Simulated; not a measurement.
GaN (zinc blende, F-43m) under volume change, DFT-PBEsol with PAW potentials, scaled uniformly.

| V (Å³/atom) | E − E(relaxed) (meV/atom) | P (GPa) | gap on the k-mesh (eV) |
|---|---|---|---|
| 10.354 | 63.9 | 21.75 | 2.30 |
| 10.695 | [?] | [?] | [?] |
| 11.037 | 6.3 | 6.11 | 1.90 |
| 11.378 | 0.0 | -0.01 | 1.70 |
| 11.720 | 5.7 | -5.21 | 1.52 |
| 12.061 | 21.7 | -9.63 | 1.33 |
| 12.402 | [?] | [?] | [?] |

Task: Some entries are withheld; supply them.

Result: 
- 12.402, E − E(relaxed) (meV/atom): 46.3
- 12.402, P (GPa): -13.39
- 12.402, gap on the k-mesh (eV): 1.16
- 10.695, E − E(relaxed) (meV/atom): 26.8
- 10.695, P (GPa): 13.30
- 10.695, gap on the k-mesh (eV): 2.10

Task: What does a third-order Birch–Murnaghan fit give for V₀, B₀ and B′?

Result: V₀ = 11.38 Å³/atom, B₀ = 188 GPa, B′ = 4.4.

Task: How does the gap respond to pressure near equilibrium?

Result: dE_g/d ln V ≈ -6.3 eV, so dE_g/dP = −(dE_g/d ln V)/B₀ ≈ 34 meV/GPa (for the gap sampled on this mesh).

The cell was relaxed with PBEsol under the symmetry of its start. Scalar-relativistic: spin–orbit coupling is off unless named, which matters more the heavier the elements.

Potentials: the earlier of the program's two PAW sets. The files were generated under PBE; for other functionals the program regenerates the frozen cores, and for LDA and PBEsol the local potential too.
